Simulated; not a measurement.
**Relaxation of AcSb in the PtS-type structure, step by step**

Computed with an electronic-structure code (plane waves, PAW, 600 eV cutoff): PBE, scalar-relativistic, no spin polarisation, 6×6×6 k-mesh, Gaussian smearing of 0.05 eV. The datasets are the program's generated set soft_2.

The structure was built from a prototype; whether the compound forms in it isn't claimed.

```yaml
crystal:
  lattice:
    - [5.6861778765, 0.0, 0.0]
    - [0.0, 5.6861778765, 0.0]
    - [0.0, 0.0, 6.6170035868]
  atoms:
    - { symbol: Ac, position: [0.0, 0.5, 0.0] }
    - { symbol: Ac, position: [0.5, 0.0, 0.5] }
    - { symbol: Sb, position: [0.0, 0.0, 0.25] }
    - { symbol: Sb, position: [0.0, 0.0, 0.75] }
basis:
  ecutwfc: 600
  ecutrho_ratio: 5
kpoints:
  mp_grid: { grid: [6, 6, 6] }
hamiltonian:
  xc: pbe
scf:
  occupations: { method: gaussian, width: 0.05 }
output:
  forces: true
  stress: true
  eigenvalues: true
relax:
  f_tol: 0.01
  max_steps: 40
  cell: { stress_tol: 0.1, fix: [volume] }
```

Launched as:
```sh
dft run input.yaml --threads 2 --pin off --max-ram 3072MiB --backend cpu --events-out ev --progress --plain --runs-dir out
```

Positions (Å) and forces (eV/Å) at the first step:

```xyz
4
Lattice="5.686 0.000 0.000 0.000 5.686 0.000 0.000 0.000 6.617" Properties=species:S:1:pos:R:3:forces:R:3 pbc="T T T"
Ac    0.000    2.843    0.000    0.000    0.000    0.000
Ac    2.843    0.000    3.309    0.000    0.000    0.000
Sb    0.000    0.000    1.654    0.000    0.000    0.000
Sb    0.000    0.000    4.963    0.000    0.000    0.000
```

Q: Where does the relaxation end?

A: After 6 further evaluations the energy is 2.7 meV/atom lower and the largest force component 0.000 eV/Å; space group P4_2/mmc.
```xyz
4
Lattice="5.757 0.000 0.000 0.000 5.757 0.000 0.000 0.000 6.456" Properties=species:S:1:pos:R:3 pbc="T T T"
Ac    0.000    2.878    0.000
Ac    2.878    0.000    3.228
Sb    0.000    0.000    1.614
Sb    0.000    0.000    4.842
```

The course:

```
step  E − E(end) (meV/atom)  largest force component (eV/Å)  P (GPa)  a (Å)  b (Å)  c (Å)  accepted
   1                   2.72                           0.000     0.00  5.686  5.686  6.617       yes
   2                   1.64                           0.000    -0.01  5.705  5.705  6.572       yes
   3                   8.90                           0.000    -0.02  5.848  5.848  6.255        no
   4                   0.36                           0.000    -0.02  5.734  5.734  6.507       yes
   5                   0.14                           0.000    -0.03  5.769  5.769  6.428       yes
   6                   0.00                           0.000    -0.03  5.757  5.757  6.456       yes
   7                   0.00                           0.000    -0.03  5.757  5.757  6.456       yes
```

Late in the path the plane-wave basis is renewed for the changed cell, which shifts energy and pressure at the same geometry (Pulay error), so rows before the renewal hold an offset.

Step 4 in full:

```xyz
4
Lattice="5.734 0.000 0.000 0.000 5.734 0.000 0.000 0.000 6.507" Properties=species:S:1:pos:R:3:forces:R:3 pbc="T T T"
Ac    0.000    2.867    0.000    0.000    0.000    0.000
Ac    2.867    0.000    3.254    0.000    0.000    0.000
Sb    0.000    0.000    1.627    0.000    0.000    0.000
Sb    0.000    0.000    4.880    0.000    0.000    0.000
```

Run time: 2.2 min on 2 threads of Intel(R) Xeon(R) Platinum 8488C (Sapphire Rapids) (shared host), peak memory 1.3 GiB.

Spin–orbit coupling, which matters for such heavy elements, is left out.
